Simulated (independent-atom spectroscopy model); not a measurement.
# X-ray reflectivity of ZnO / TiO₂ / GaP / Si

Calculated: specular X-ray reflectivity by Parratt recursion with Névot-Croce roughness and Henke factors; no beam divergence or background; θ is the grazing angle of incidence, not 2θ. Photon energy 8047.8 eV; layers from the top.

```
layer  density (g/cm³)  thickness (nm)  roughness of its top (nm)
  ZnO             5.19             2.3                       0.53
 TiO₂             3.81            1.68                       0.44
  GaP             4.13            1.81                       0.34
   Si             2.33       substrate                        0.3
```

```tsv
θ (°)	log₁₀ R
0.1	-0.01
0.15	-0.02
0.2	-0.03
0.25	-0.43
0.3	-0.74
0.35	-0.99
0.4	-1.22
0.45	-1.45
0.5	-1.67
0.55	-1.91
0.6	-2.15
0.65	-2.39
0.7	-2.63
0.75	-2.84
0.8	-3.00
0.85	-3.09
0.9	-3.13
0.95	-3.15
1	-3.18
1.05	-3.22
1.1	-3.27
1.15	-3.35
1.2	-3.46
1.25	-3.59
1.3	-3.74
1.35	-3.93
1.4	-4.16
1.45	-4.43
1.5	-4.77
1.55	-5.15
1.6	-5.42
1.65	-5.35
1.7	-5.17
1.75	-5.03
1.8	-4.97
1.85	-4.95
1.9	-4.99
1.95	-5.06
2	-5.18
2.05	-5.35
2.1	-5.57
2.15	-5.89
2.2	-6.36
2.25	-7.19
2.3	-7.11
2.35	-6.48
2.4	-6.16
2.45	-5.98
2.5	-5.88
2.55	-5.84
2.6	-5.84
2.65	-5.88
2.7	-5.95
2.75	-6.05
2.8	-6.19
2.85	-6.37
2.9	-6.61
2.95	-6.91
3	-7.34
3.05	-8.01
```

The reflectivity stays below one half from 0.25° on. Away from its ends the grid shows 2 minima deeper than 0.02 in log₁₀ R, and log₁₀ R is -8.0 at 3.05°.
